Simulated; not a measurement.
A surface is cut from this relaxed crystal of TiO$_{2}$:

```cif
data_structure
_symmetry_space_group_name_H-M 'P 1'
_symmetry_Int_Tables_number 1
_cell_length_a 5.4674
_cell_length_b 5.4674
_cell_length_c 5.4674
_cell_angle_alpha 139.657
_cell_angle_beta 139.657
_cell_angle_gamma 58.375
_cell_volume 67.86
loop_
_atom_site_label
_atom_site_type_symbol
_atom_site_fract_x
_atom_site_fract_y
_atom_site_fract_z
_atom_site_occupancy
Ti1 Ti 0.00000 0.00000 0.00000 1
Ti2 Ti 0.75000 0.25000 0.50000 1
O1 O 0.20762 0.20762 0.00000 1
O2 O 0.95762 0.45762 0.50000 1
O3 O 0.54238 0.04238 0.50000 1
O4 O 0.79238 0.79238 0.00000 1
```

Miller indices refer to the conventional cell of I4_1/amd (No. 141), a = 3.771 Å, b = 3.771 Å, c = 9.546 Å, α = 90.00°, β = 90.00°, γ = 90.00°. The bulk's gap is 2.10 eV.

The (101) slab of 16 planes, 12.9 Å thick with 15 Å of vacuum as cut; outer planes O (top) and O (bottom).

The calculation used DFT PBEsol, scalar-relativistic, plane waves, PAW. Cutoff 420 eV; k points 8×5×1 on the computed 24-atom cell (Γ-centred); Gaussian smearing, width 0.05 eV; no spin polarisation. The cell repeats along c with a dipole correction in the vacuum.


With the atoms at the bulk's places:

```
Surface energy (mean of both faces)                : 1.31 J/m²
Gap of the slab on the mesh                        : 1.90 eV
Bulk valence band top under the vacuum level       : 6.97 eV
Bulk conduction band bottom under the vacuum level : 4.87 eV
```

(1) What changes when all atoms relax within this surface cell and its symmetry?

An odd mesh misses points on the zone edge, so a gap read on it can be too wide.

Answers

(1) The energy falls by 0.720 J/m² a face, and the largest move is 0.34 Å.

```yaml
Surface_energy_mean_of_both_faces: 0.59 J/m²
Gap_of_the_slab_on_the_mesh: 2.37 eV
Bulk_valence_band_top_under_the_vacuum_level: 7.54 eV
Bulk_conduction_band_bottom_under_the_vacuum_level: 5.43 eV
```

```tsv
plane (bottom to top)	atoms	spacing to next, bulk (Å)	relaxed (Å)	change (%)	rumpling (Å)
1	O	0.802	0.772	-3.8	0.000
2	TiO	0.728	0.624	-14.3	0.224
3	TiO	0.802	0.983	+22.4	0.011
4	O	1.174	1.068	-9.0	0.000
5	O	0.802	0.909	+13.2	0.000
6	TiO	0.728	0.593	-18.5	0.064
7	TiO	0.802	0.894	+11.5	0.065
8	O	1.174	1.107	-5.7	0.000
9	O	0.802	0.894	+11.5	0.000
10	TiO	0.728	0.593	-18.5	0.065
11	TiO	0.802	0.909	+13.2	0.064
12	O	1.174	1.068	-9.0	0.000
13	O	0.802	0.983	+22.4	0.000
14	TiO	0.728	0.624	-14.3	0.011
15	TiO	0.802	0.772	-3.8	0.224
16	O				0.000
```

Wall times, where recorded: PBEsol cell relaxation (6 atoms), 11 s on 4 threads of Intel Xeon 6975P-C (Granite Rapids); PBEsol single point (2 runs, 6 to 24 atoms), 9.2 s to 3.3 min each on 2 threads of Arm Neoverse V1; PBEsol relaxation (24 atoms), 18 min on 2 threads of Arm Neoverse V1. Launch command of the longest: `dft run input.yaml --threads 2 --pin off --max-ram 5120MiB --backend cpu --events-out ev --progress --plain --runs-dir out`. The times give a sense of scale, and aren't a controlled comparison. The hosts were shared with other jobs. The program was a development build.
